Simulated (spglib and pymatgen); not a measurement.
Y₂C(NO)₂ structure problem

```
Y2C(NO)2
1.0
    3.69899     0.00000     0.00000
   -1.84949     3.20342     0.00000
    0.00000     0.00000     8.16886
Y C N O
2 1 2 2
Cartesian
  0.00000   2.13561   5.53457
  1.84949   1.06781   2.63429
  0.00000   0.00000   0.00000
  0.00000   0.00000   1.22655
  0.00000   0.00000   6.94231
  0.00000   2.13561   3.24026
  1.84949   1.06781   4.92860
```

Problem. Compute the reciprocal basis b1, b2, b3 (a_i·b_j = 2π δ_ij).

Solution. rows in 1/Å:
```
1.6986  0.9807  0.0000
0.0000  1.9614  0.0000
0.0000  0.0000  0.7692
```

Zone volume 2.563 Å⁻³.

Problem. Reduce the Γ-centred 12×12×4 Monkhorst–Pack mesh by symmetry and time reversal: how many points are left?

Solution. 69 of 576.

Structure: Materials Project mp-546864, relaxed with DFT. Analysis: spglib and pymatgen, 0.01 Å.
